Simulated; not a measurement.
Starting cell, SiO₂ (space group R32):

```
SiO2
1.0
    3.96209     2.28752     2.60648
   -3.96209     2.28752     2.60648
    0.00000    -4.57503     2.60648
Si O
3 6
Direct
  0.71536   0.28464   0.50000
  0.50000   0.71536   0.28464
  0.28464   0.50000   0.71536
  0.30903   0.69097   0.50000
  0.50000   0.30903   0.69097
  0.69097   0.50000   0.30903
  0.00000   0.33348   0.66652
  0.66652   0.00000   0.33348
  0.33348   0.66652   0.00000
```

The atoms are displaced by Q × the pattern below (from a DFPT mode at Γ, largest move 1; Q in Å), at fixed cell.

| atom | x | y | z |
|---|---|---|---|
| Si1 | 0.000 | 0.424 | 0.046 |
| Si2 | -0.367 | -0.212 | 0.046 |
| Si3 | 0.367 | -0.212 | 0.046 |
| O4 | 0.000 | 1.000 | 0.006 |
| O5 | -0.866 | -0.500 | 0.006 |
| O6 | 0.866 | -0.500 | 0.006 |
| O7 | -0.016 | -0.009 | -0.086 |
| O8 | 0.016 | -0.009 | -0.086 |
| O9 | 0.000 | 0.019 | -0.086 |

Calculation: LDA (plane waves to 420 eV, PAW, scalar-relativistic). k mesh 7×7×7 (Γ-centred), Fermi-Dirac smearing 0.05 eV. Energies are smeared free energies. Left out: 4 of 13 points, with atoms too close for the PAW data. SiO2 was relaxed with its symmetry unable to fall. This structure of SiO2 comes from the Materials Project and wasn't matched to a measured cell, so whether it has been observed is unchecked; the measured ambient cells at hand have space group No. 92 or 136 or 152 or 180. The zero of ΔE is the undisplaced structure.

| Q (Å) | ΔE (meV/cell) |
|---|---|
| -0.1867 | withheld |
| -0.1400 | 2649 |
| -0.0933 | 1119 |
| -0.0467 | 271 |
| 0.0000 | 0 |
| 0.0467 | 271 |
| 0.0933 | 1119 |
| 0.1400 | 2649 |
| 0.1867 | withheld |

Problem. Fit an even polynomial form (powers 2, 4) to the given rows and predict ΔE at Q = -0.1867.

Solution. Least squares on the 7 given rows: ΔE = (123200)·Q² + (609000)·Q⁴, in meV/cell with Q in Å; root-mean-square residual 0.4 meV/cell. At -0.1867 the fit gives 5034 meV/cell; the calculation gives 5046 meV/cell, so the extrapolation is off by -12 (-0.2 %). The quadratic term alone would give 4294 meV/cell.

(For displaced atoms, the force is minus the slope of the energy, and its curvature is a force constant, which sets phonon frequencies.)
